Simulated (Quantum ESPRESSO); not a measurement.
```yaml
crystal:
  lattice:
    - [3.55802, 0.00000, 0.00000]
    - [0.00000, 3.55802, 0.00000]
    - [0.00000, 0.00000, 5.17186]
  atoms:
    - { symbol: Hf, position: [0.50000, 0.50000, 0.50000] }
    - { symbol: Hf, position: [0.00000, 0.00000, 0.00000] }
    - { symbol: O, position: [0.00000, 0.50000, 0.68948] }
    - { symbol: O, position: [0.00000, 0.50000, 0.18948] }
    - { symbol: O, position: [0.50000, 0.00000, 0.81052] }
    - { symbol: O, position: [0.50000, 0.00000, 0.31052] }
```
The cell was made here from a computed Materials Project entry: O3 and its equivalents moved by 0.04 Å along (0.00, 0.00, -1.00), space group kept. The parent is HfO2 in P4₂/nmc. Stability against distortions was not tested. The run has no spin polarisation.

A lattice sum over point charges, one formal value an element (Hf +4, O -2), with no Sternheimer factor, costs far less than a self-consistent run. Taken along the main axis of each site's self-consistent tensor, it gives:

```csv
site,"V along that axis, point charges (a.u.)"
"Hf (atoms 1, 2)",0.014
"O (atoms 3, 4, 5, 6)",-0.076
```

Question: How do the values of a PBE PAW density (pw.x of a modified build of Quantum ESPRESSO, JTH datasets) with the all-electron reconstruction of Petrilli and co-workers compare?

Answer: 
| site | Vzz, PAW (a.u.) | PAW over point charges |
|---|---|---|
| Hf | 1.860 | 130 |
| O | 0.122 | -1.6 |
Along that axis the sign differs on O.  Cores are frozen. Against all-electron runs on small test molecules, this scheme's |Vzz| missed by −2 to +6 % on O. Hf had no test against all-electron runs. Spin–orbit coupling is left out, a limit on Hf.
